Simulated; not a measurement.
SiS2:
```yaml
crystal:
  lattice:
    - [-3.18601, 5.55231, 2.79623]
    - [3.18601, -5.55231, 2.79623]
    - [3.18601, 5.55231, -2.79623]
  atoms:
    - { symbol: Si, position: [0.75000, 0.75000, 0.00000] }
    - { symbol: Si, position: [0.25000, 0.25000, 0.00000] }
    - { symbol: S, position: [0.89621, 0.81861, 0.71482] }
    - { symbol: S, position: [0.10379, 0.18139, 0.28518] }
    - { symbol: S, position: [0.60379, 0.31861, 0.92240] }
    - { symbol: S, position: [0.39621, 0.68139, 0.07760] }
```

Relaxed with PBE. Special points in fractions of this cell's reciprocal vectors: Γ (0.000, 0.000, 0.000); X (0.500, -0.500, 0.500); F0 (0.332, -0.332, 0.668); Σ0 (-0.332, 0.332, 0.332); Λ0 (0.313, 0.313, -0.313); G0 (0.687, -0.313, 0.313); R (0.000, 0.500, 0.000); W (0.250, 0.250, 0.250); S (0.500, 0.000, 0.000); T (0.000, 0.000, 0.500).

**Question.** List the band energies nearest the valence-band maximum at these points for the unnamed program at the PBE level (PAW).

**Answer.** In eV from the valence-band maximum; about four levels below and three above (degenerate sets whole), none deeper than 8.9 eV; points with the same levels are listed once.

```
k                     below                above
--  -----------------------  -------------------
Γ   -1.62 -1.08 -1.04 -0.13       3.89 3.99 4.17
X   -1.72 -1.64 -1.30 -0.07       3.38 4.39 4.80
F0  -1.73 -1.50 -1.20 -0.01       3.67 4.32 4.89
Λ0  -1.25 -0.83 -0.81 -0.65       3.11 3.64 4.67
R   -0.79 -0.79 -0.74 -0.74  3.40 3.40 4.72 4.72
W   -0.79 -0.79 -0.75 -0.75  3.40 3.40 4.67 4.67
S   -0.97 -0.97 -0.68 -0.68  3.39 3.39 4.84 4.84
T    -1.66 -1.39 -1.16 0.00       3.90 4.62 4.67
```

Space group Ibam. Symmetry was held in the PBE relaxation. The volume lies over 15 % above that of the usual cell of this phase: another minimum, or an error of the functional. A crystal of weakly bound chains computed without a dispersion correction: the cell and the soft elastic constants depend strongly on that.

Potentials: the later of the program's two PAW sets.
